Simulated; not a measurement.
## Formation energy of antiAuCu3-structured Ac3Co

Method: PBEsol, scalar-relativistic; collinear spin; PAW, 600 eV, 6×6×6 k-mesh, Gaussian smearing of 0.05 eV. The datasets are the program's generated set soft_2.

This is a trial structure made by placing the elements on a prototype's sites, so it needn't be the stable form.

The structure is cubic, space group Pm-3m (No. 221). Conventional cell: a = 5.056 Å, b = 5.056 Å, c = 5.056 Å, α = 90.00°, β = 90.00°, γ = 90.00°. Ac (site symmetry 4/mmm) is surrounded by 8 Ac at 3.57 Å and 4 Co at 3.57 Å. Co (site symmetry m-3m) has 12 Ac at 3.57 Å as nearest neighbours. (Neighbours are counted to 15 % beyond the shortest distance.)

The elements were computed in their standard states with the same datasets, cutoff and functional (metals past bismuth relaxed, though not below 94.5 % of their measured volumes, the rest of the way estimated from pressure and bulk modulus). The compound's run is ferromagnetic, with site spin moments Co 1.53 μB. Total energies depend on the potentials used, so only differences within one code and one set of settings carry meaning.

Energy of the relaxed cell (4 atoms, smearing extrapolated to zero): -52665.968 eV. Elements, in eV/atom: Ac -15858.377, Co -5092.996.

Task: What is the formation energy?

Result: [-52665.968 − (3 × -15858.377 + 1 × -5092.996)] / 4 = 0.54 eV/atom, or 52 kJ per mole of atoms.

The value is for 0 K, without zero-point energy. A positive value means that this structure is unstable even against the elements at this level.

No spin–orbit coupling, a notable omission for heavy elements. The run wasn't fully tested for a lower electronic state. Site moments are of spin, integrated over atomic spheres. Only parallel moments were tried, so the real magnetic order may be another.

Time and hardware: the run behind this (4 atoms in its input, 3 SCF iterations) took 68 s (wall time) on 4 threads (processor not recorded). The program was a development build.
